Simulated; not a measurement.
CaZn2As2 in space group P-3m1 (No. 164; As on 2d, Ca on 1a, Zn on 2d), PBE (plane waves, PAW). The conduction-band minimum lies on the Γ–A line, 7 % of the way from Γ, with 2 equivalent valleys. Second derivatives d²E/dk² of the lowest band at one valley (eV·Å²), along Cartesian directions:

```json
[
 {"direction": "[100]", "d²E/dk²": "67.50"},
 {"direction": "[010]", "d²E/dk²": "67.50"},
 {"direction": "[001]", "d²E/dk²": "1.885"},
 {"direction": "[110]", "d²E/dk²": "67.50"},
 {"direction": "[101]", "d²E/dk²": "34.71"},
 {"direction": "[011]", "d²E/dk²": "34.72"}
]
```

**Question.** Find the principal effective masses, the density-of-states mass and the conductivity mass.

**Answer.** Off-diagonal terms follow from H_xy = H[110] − (H_xx + H_yy)/2, and m*/mₑ = 7.620 eV·Å² over each eigenvalue: 0.11, 0.11, 4.0. One valley's DOS mass (m₁m₂m₃)^(1/3) = 0.37, conductivity mass 3/(Σ 1/mᵢ) = 0.17 mₑ.

**Question.** What effective density of states Nc follows at 300 K for parabolic valleys?

**Answer.** Nc = 2.509e19 × 2 × (0.37)^(3/2) ≈ 1.1e19 cm⁻³.

The workflow started from an entry of the Crystallography Open Database (COD). Whether it is the stable phase at ambient conditions was not checked. The cell was relaxed with PBE under the symmetry of its start; whether a distortion lowers the energy is not shown. Scalar-relativistic: spin–orbit coupling is off unless named, which matters more the heavier the elements.

Potentials: the later of the program's two PAW sets.

Edges and masses are those of Kohn–Sham bands, whose gap is no quasiparticle gap.
